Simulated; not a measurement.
**InSe — 115In nuclear quadrupole resonance**

Cell: an entry of the Crystallography Open Database (COD), ions relaxed with PBE at fixed cell.

```
In Se
1.0
     4.05000    0.00000    0.00000
    -2.02500    3.50740    0.00000
     0.00000    0.00000   16.93000
In Se
4 4
Direct
  0.33333 0.66667 0.16729
  0.66667 0.33333 0.66729
  0.33333 0.66667 0.33271
  0.66667 0.33333 0.83271
  0.33333 0.66667 0.59180
  0.66667 0.33333 0.09180
  0.33333 0.66667 0.90820
  0.66667 0.33333 0.40820
```

Atoms are numbered from 1 in the order listed; like atoms form one site, named after its first atom.

Computed with an electronic-structure code: DFT, PBEsol, plane waves and PAW, scalar-relativistic, 420 eV cutoff, Γ-centred 13×13×3 k-points, Fermi–Dirac smearing 0.05 eV.

115In: I = 9/2, Q = 772.0 mb (year-2017 value). Static lattice, zero field.

(1) Predict the zero-field 115In lines of each site.

(2) And for In-113 (I = 9/2, Q = 761.0 mb) on In?

Results:

(1) For I = 9/2 and η = 0 the lines are |C_Q|/24 times 1, 2, 3 and 4; η shifts the lowest up most.

| site | atoms | V_zz (10²¹ V/m²) | C_Q (MHz) | η | line frequencies (MHz) |
| --- | --- | --- | --- | --- | --- |
| In | 1, 2, 3, 4 | -10.61 | -198 | 0.00 | 8.25, 16.5, 24.7, 33.0 |

(2) C_Q scales with Q to -195 MHz, with lines at 8.13, 16.3, 24.4, 32.5 MHz.

An axis of threefold or higher order runs through In, so V_zz lies along it and η is zero.

Without spin–orbit coupling (the program notes it for In) the gradients can shift by some per cent, and by up to a factor of two, as the program warns. With a gap of 0.3 eV under a smearing of 0.05 eV the band edges are partly filled, so small gradients can hang on the smearing and the k-mesh.

The run took 27 s of wall time (26 s of CPU time) and 0.85 GiB at its peak, on 1 thread of Intel Xeon 6975P-C (Granite Rapids) (x86_64; 16 cores open to the job, memory cap 3.0 GiB, no GPU), a shared host with a load of 0.4 a core.
